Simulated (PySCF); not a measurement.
# Data sheet of the cation BBr2+ (SMILES Br[B+]Br, charge +1, singlet)

| quantity | value | level | conditions |
|---|---|---|---|
| highest occupied level | -14.27 eV | PBE/def2-TZVPD, PySCF | [1] |
| highest occupied level | -15.51 eV | PBE0/def2-TZVPD, PySCF | [1] |
| highest occupied level | -14.61 eV | r2SCAN/def2-TZVPD, PySCF | [1] |
| mean static polarisability | 49.6 bohr³ | PBE/def2-TZVPD, PySCF | [1] |
| mean static polarisability | 48.3 bohr³ | PBE0/def2-TZVPD, PySCF | [1] |
| mean static polarisability | 48.1 bohr³ | r2SCAN/def2-TZVPD, PySCF | [1] |
| orbital gap | 5.27 eV | PBE/def2-TZVPD, PySCF | [1] |
| orbital gap | 7.38 eV | PBE0/def2-TZVPD, PySCF | [1] |
| orbital gap | 5.85 eV | r2SCAN/def2-TZVPD, PySCF | [1] |

[1] gas phase, geometry B3LYP-D3(BJ)/def2-TZVP.

Each value carries the errors of the level beside it; levels differ from row to row.
